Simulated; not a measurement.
Two-dimensional Be$_{2}$Si, first-principles data

Be₂Si:
```
CELL_PARAMETERS angstrom
      2.40894     0.00000     0.00000
     -1.20447     2.08620     0.00000
      0.00000     0.00000    34.00000
ATOMIC_POSITIONS crystal
  Be 0.66667 0.33333 0.44070
  Si 0.00000 0.00000 0.50000
  Be 0.33333 0.66667 0.55930
```
The layer is periodic in x and y and isolated along z.

Method: DFT-PBE with PAW potentials. Lattice and atoms are relaxed at this level; other levels are named.

### Structure

* **In-plane lattice**: a = 2.409 Å
* **Distance between the outermost nuclei**: 4.03 Å

### Electronic structure

Electronic character: metallic
Work function: 4.63 eV

### Phonons

- Highest zone-centre frequency: 390 cm⁻¹
- Dynamical stability at Γ: no clearly imaginary mode

Space group P-3m1 (1T M2X-type). The layer was typed in or built on a layer type; whether it exists free-standing was not checked. The PBE relaxation kept the symmetry of its start. As this level gives no gap, phonon frequencies hold no LO–TO term and depend on the k-mesh and smearing (Fermi–Dirac, 0.1 eV here).

Potentials: the later of the program's two PAW sets.
